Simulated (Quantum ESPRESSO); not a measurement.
Field gradients of CsGeBr3 from the PAW reconstruction of the field gradient on a scalar-relativistic PBE ground state (a modified build of Quantum ESPRESSO, JTH datasets), 20 Ha, k-mesh 4×4×4 through Γ:

```xyz
5
Lattice="3.9693 2.2917 3.3350 -3.9693 2.2917 3.3350 0.0000 -4.5833 3.3350" Properties=species:S:1:pos:R:3 pbc="T T T"
Cs     0.0000     0.0000     0.0130
Ge     0.0000     0.0000     4.7731
Br    -1.8926    -1.0927     3.4670
Br     1.8926    -1.0927     3.4670
Br     0.0000     2.1854     3.4670
```
The geometry is a computed Materials Project entry, not a measured one. It is CsGeBr3 in R3m; whether this form has been observed was not checked. Stability against distortions was not tested. Forces on the atoms reach 0.20 eV/Å at this level.

Vzz is the sum of three terms, each taken along its main axis: the smooth valence density, the ions (nucleus and frozen core) with the augmentation charges of all other spheres, and the all-electron minus smooth density in the atom's own sphere. The split hangs on the datasets.  Cores are frozen. Against all-electron runs on small test molecules, this scheme's |Vzz| missed by −5 % on Br. Cs, Ge had no test against all-electron runs. Spin–orbit coupling is left out, a limit on Cs.

```json
[
 {"site": "Cs (atom 1)", "smooth valence density": "0.006", "ions and other spheres": "-0.005", "own sphere": "[?]", "Vzz (a.u.)": "[?]"},
 {"site": "Ge (atom 2)", "smooth valence density": "0.010", "ions and other spheres": "-0.019", "own sphere": "[?]", "Vzz (a.u.)": "[?]"},
 {"site": "Br (atoms 3, 4, 5)", "smooth valence density": "-0.072", "ions and other spheres": "0.147", "own sphere": "[?]", "Vzz (a.u.)": "[?]"}
]
```

Problem. Complete the blanks.

Solution. 
- Cs (atom 1), own sphere: 0.073
- Cs (atom 1), Vzz (a.u.): 0.073
- Ge (atom 2), own sphere: -0.279
- Ge (atom 2), Vzz (a.u.): -0.288
- Br (atoms 3, 4, 5), own sphere: 2.740
- Br (atoms 3, 4, 5), Vzz (a.u.): 2.816
